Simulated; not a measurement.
Calculated with an electronic-structure code: SrBiIO$_{2}$, vacancy hop by nudged elastic band

The command:

```bash
dft run input.yaml --threads 4 --pin off --max-ram 8192MiB --backend cpu --events-out ev --progress --plain --runs-dir out
```

Input:

```yaml
crystal:
  lattice:
    - [11.638984, 0.0, 0.0]
    - [2.909746, -6.706345, 0.0]
    - [0.0, 0.0, -5.684715]
  atoms:
    - { symbol: I, position: [0.37623624, 0.51475537, 0.74373348] }
    - { symbol: I, position: [0.12907366, 0.48516327, 0.25073912] }
    - { symbol: O, position: [0.12365281, -0.00109027, -0.00225609] }
    - { symbol: O, position: [0.37586444, 0.00515524, 0.49989039] }
    - { symbol: O, position: [0.37777849, -0.00049937, -0.00040971] }
    - { symbol: O, position: [0.12419766, 0.00121124, 0.50081529] }
    - { symbol: Sr, position: [0.20490941, 0.18653102, 0.75029298] }
    - { symbol: Sr, position: [0.29454603, 0.81138904, 0.24716207] }
    - { symbol: Bi, position: [0.03367362, 0.85480184, 0.74760904] }
    - { symbol: Bi, position: [0.46204373, 0.14939768, 0.24290822] }
    - { symbol: I, position: [0.87415958, 0.51419731, 0.74730281] }
    - { symbol: I, position: [0.62737534, 0.48895241, 0.24825659] }
    - { symbol: O, position: [0.62164979, 0.00088919, -0.00552754] }
    - { symbol: O, position: [0.87452142, -0.00041027, 0.50035568] }
    - { symbol: O, position: [0.62316488, 0.00111013, 0.50281926] }
    - { symbol: Sr, position: [0.7051194, 0.19000955, 0.75023341] }
    - { symbol: Sr, position: [0.79757927, 0.80923701, 0.24552054] }
    - { symbol: Bi, position: [0.53975158, 0.84955593, 0.74658594] }
    - { symbol: Bi, position: [0.96328615, 0.14758964, 0.25127075] }
kpoints:
  mp_grid: { grid: [2, 2, 3] }
magnetization:
  spin_polarized: false
scf:
  occupations: { method: fermi_dirac, width: 0.1 }
hamiltonian:
  pseudopotentials: { kind: paw }
  xc: pbe
basis:
  ecutwfc: 420
neb:
  images: 3
  relax_end_points: true
  climbing: true
  f_tol: 0.1
  max_iterations: 40
  order_check: false
  final_atoms:
    - { symbol: I, position: [0.37623624, 0.51475537, 0.74373348] }
    - { symbol: I, position: [0.12907366, 0.48516327, 0.25073912] }
    - { symbol: O, position: [0.12365281, -0.00109027, -0.00225609] }
    - { symbol: O, position: [0.37586444, 0.00515524, 0.49989039] }
    - { symbol: O, position: [0.37777849, -0.00049937, -0.00040971] }
    - { symbol: O, position: [0.12419766, 0.00121124, 0.50081529] }
    - { symbol: Sr, position: [0.20490941, 0.18653102, 0.75029298] }
    - { symbol: Sr, position: [0.29454603, 0.81138904, 0.24716207] }
    - { symbol: Bi, position: [0.03367362, 0.85480184, 0.74760904] }
    - { symbol: Bi, position: [0.46204373, 0.14939768, 0.24290822] }
    - { symbol: I, position: [0.87415958, 0.51419731, 0.74730281] }
    - { symbol: I, position: [0.62737534, 0.48895241, 0.24825659] }
    - { symbol: O, position: [0.62164979, 0.00088919, -0.00552754] }
    - { symbol: O, position: [0.8774314, 0.00176773, 0.99811392] }
    - { symbol: O, position: [0.62316488, 0.00111013, 0.50281926] }
    - { symbol: Sr, position: [0.7051194, 0.19000955, 0.75023341] }
    - { symbol: Sr, position: [0.79757927, 0.80923701, 0.24552054] }
    - { symbol: Bi, position: [0.53975158, 0.84955593, 0.74658594] }
    - { symbol: Bi, position: [0.96328615, 0.14758964, 0.25127075] }
```

Origin of the cell: a database entry, scaled a little.

The cell is 2×1×1 cells of SrBiIO2 with one O taken out; atom 14 (O) hops into the empty site, 2.83 Å away before the end points are relaxed. All atoms were shaken by about 0.02 Å first.

Output (shortened):

```
Warning: neb: disabling space-group detection — the band's intermediate images generally break the endpoint symmetry, so no spatial operation reduces the k-mesh or symmetrises the density, ex […]
Pseudopotentials: kind: paw
Pseudopotential: I, paw, valence charge 17, recommended cutoff 420 eV (normal), I.paw
Pseudopotential: O, paw, valence charge 6, recommended cutoff 420 eV (normal), O.paw
Pseudopotential: Sr, paw, valence charge 10, recommended cutoff 420 eV (normal), Sr.paw
Pseudopotential: Bi, paw, valence charge 15, recommended cutoff 420 eV (normal), Bi.paw
Functional definition: PBE
  exchange = pbe_x(kappa = kappa, mu = beta*pi^2/3)
  correlation = pbe_c(beta = beta)
parallel-image band execution: 3 concurrent image workers
NEB image 0
Crystal: 19 atoms, lattice volume = 443.721 Å³
[… 12 lines left out …]
Initial density: superposition of atomic densities (neutral atoms: chi_scale 0, normalization atom), corrected by the library's trained network
Functional: x = pbe(κ = 0.804, μ = 0.219515), c = pbe(β = 0.066725)
SCF iter   1: F=—  HF=-97801.527288 eV  Δρ=2.99e-3  dr2=9.98e-2  defer=13
SCF iter   2: F=—  HF=-97801.516445 eV  Δρ=1.48e-3  dr2=3.12e-2  defer=18
SCF iter   3: F=—  HF=-97801.509240 eV  Δρ=4.77e-4  dr2=1.84e-3  defer=18
[… 2 lines left out …]
SCF iter   6: F=—  HF=-97801.508975 eV  Δρ=1.61e-5  dr2=1.38e-6  defer=43
SCF iter   7: F=—  HF=-97801.508976 eV  Δρ=4.64e-6  dr2=1.19e-7  defer=43
SCF iter   8: F=-97801.508976 eV  HF=-97801.508976 eV  Δρ=1.09e-6  dr2=7.28e-9
NEB iter   1: max|band force component| = 1.309e1 eV/Å  barrier→ = 3.5915 eV  barrier← = 3.5916 eV  Δτ_max = 0.2000 Å  (54 SCF iters)
NEB iter   2: max|band force component| = 2.995e0 eV/Å  barrier→ = 1.6727 eV  barrier← = 1.6729 eV  Δτ_max = 0.1988 Å  (24 SCF iters)
NEB iter   3: max|band force component| = 1.251e0 eV/Å  barrier→ = 1.2258 eV  barrier← = 1.2260 eV  Δτ_max = 0.0945 Å  (22 SCF iters)
NEB iter   4: max|band force component| = 4.109e-1 eV/Å  barrier→ = 1.0644 eV  barrier← = 1.0645 eV  CI = image 2  Δτ_max = 0.0477 Å  (21 SCF iters)
NEB iter   5: max|band force component| = 1.107e-1 eV/Å  barrier→ = 1.0363 eV  barrier← = 1.0364 eV  CI = image 2  Δτ_max = 0.0409 Å  (19 SCF iters)
NEB iter   6: max|band force component| = 1.248e-1 eV/Å  barrier→ = 1.0331 eV  barrier← = 1.0333 eV  CI = image 2  Δτ_max = 0.0205 Å  (19 SCF iters)
NEB iter   7: max|band force component| = 8.458e-2 eV/Å  barrier→ = 1.0292 eV  barrier← = 1.0294 eV  CI = image 2  Δτ_max = 0.0205 Å  (18 SCF iters)
NEB iter   8: max|band force component| = 8.806e-2 eV/Å  barrier→ = 1.0271 eV  barrier← = 1.0273 eV  CI = image 2  Δτ_max = 0.0205 Å  (6 SCF iters)
NEB iter   9: max|band force component| = 9.242e-2 eV/Å  barrier→ = 1.0254 eV  barrier← = 1.0255 eV  CI = image 2  Δτ_max = 0.0410 Å  (6 SCF iters)
NEB iter  10: max|band force component| = 1.097e-1 eV/Å  barrier→ = 1.0222 eV  barrier← = 1.0224 eV  CI = image 2  Δτ_max = 0.0690 Å  (6 SCF iters)
NEB iter  11: max|band force component| = 7.235e-2 eV/Å  barrier→ = 1.0172 eV  barrier← = 1.0174 eV  CI = image 2  Δτ_max = 0.0820 Å  (18 SCF iters)
NEB iter  12: max|band force component| = 1.790e-1 eV/Å  barrier→ = 1.0118 eV  barrier← = 1.0120 eV  CI = image 2  Δτ_max = 0.1065 Å  (6 SCF iters)
NEB iter  13: max|band force component| = 1.010e-1 eV/Å  barrier→ = 1.0082 eV  barrier← = 1.0083 eV  CI = image 2  Δτ_max = 0.0660 Å  (20 SCF iters)
NEB iter  14: max|band force component| = 9.612e-2 eV/Å  barrier→ = 1.0089 eV  barrier← = 1.0090 eV  CI = image 2  Δτ_max = 0.0289 Å  (18 SCF iters)
NEB iter  15: max|band force component| = 9.996e-2 eV/Å  barrier→ = 1.0066 eV  barrier← = 1.0068 eV  CI = image 2  Δτ_max = 0.0000 Å  (6 SCF iters)
--- NEB band (5 images, 15 band iterations, 263 SCF iterations, 86 more in tests of the images' electronic states and relaxations of end points) ---
  forward barrier  = 1.006595 eV
  backward barrier = 1.006776 eV
  lagrangian_above_aufbau_ev (what the smearing adds, to first order; not taken off the barriers): saddle image -0.000511 eV, end points -0.000083 and -0.000083 eV
  climbing image's point = of an order that was not read
  energies are F+E_penalty+E_count in eV, relative to image 0
  image     s (Å)  Δ vs image 0  max|band force component| (eV/Å)
      0    0.0000      0.000000                                 —
      1    0.8356      0.469291                          9.996e-2
  *   2    1.6780      1.006595                          3.450e-2
      3    2.5185      0.471110                          9.955e-2
      4    3.3522     -0.000181                                 —
```

The converged band:

| image | path over all atoms (Å) | ΔF (eV) | O x | y | z (Å) |
| --- | --- | --- | --- | --- | --- |
| 0 | 0.00 | 0.000 | 10.18 | 0.01 | -2.83 |
| 1 | 0.84 | 0.469 | 10.34 | -0.22 | -3.49 |
| 2 | 1.68 | 1.007 | 10.47 | -0.40 | -4.25 |
| 3 | 2.52 | 0.471 | 10.34 | -0.22 | -5.02 |
| 4 | 3.35 | 0.000 | 10.18 | 0.01 | -5.67 |

Highest image (2), forces in eV/Å:

```xyz
19
Lattice="11.639 0.000 0.000 2.910 -6.706 0.000 0.000 0.000 -5.685" Properties=species:S:1:pos:R:3:forces:R:3 pbc="T T T" image=2
I     5.827   -3.410   -4.253    0.001    0.002    0.000
I     3.005   -3.274   -1.411    0.001   -0.007    0.000
O     1.362    0.111    0.001   -0.005   -0.004   -0.005
O     4.473   -0.011   -2.843    0.010    0.000    0.003
O     4.472   -0.011    0.021    0.010    0.000   -0.003
O     1.362    0.111   -2.823   -0.005   -0.004    0.005
Sr    2.825   -1.279   -4.253    0.000    0.011    0.000
Sr    5.855   -5.387   -1.411   -0.002   -0.002    0.000
Bi    3.049   -5.544   -4.253   -0.011   -0.034    0.000
Bi    5.807   -1.041   -1.411   -0.004   -0.001   -0.001
I    11.670   -3.567   -4.253    0.004    0.009    0.000
I     8.742   -3.293   -1.411    0.005    0.000    0.000
O     7.224   -0.002   -0.007   -0.007    0.002    0.003
O    10.473   -0.402   -4.253    0.013    0.020    0.000
O     7.224   -0.002   -2.815   -0.007    0.002   -0.003
Sr    8.532   -1.502   -4.253    0.003    0.012    0.000
Sr   11.575   -5.285   -1.411    0.031   -0.027    0.000
Bi    8.765   -5.690   -4.253   -0.012    0.001    0.001
Bi   11.506   -0.821   -1.411   -0.026    0.021    0.000
```

Barrier of this path: 1.01 eV forwards, 1.01 eV backwards, after 15 band iterations.

Caveats: no spin-orbit coupling, though heavy elements are present; the k mesh is coarse if the cell is a metal; a small cell with a neutral vacancy and no spin, whose shape can make like sites unlike; the cell is held at a rescaled volume, and strain moves barriers; the hop was drawn among near neighbours and need not be the easiest path; few images and a loose tolerance, and neither the top nor the ends were tested for their order.

The run took 8.8 min on 4 threads of Arm Neoverse V2, on a shared host, peak memory 2.5 GiB, from the program's own first density.
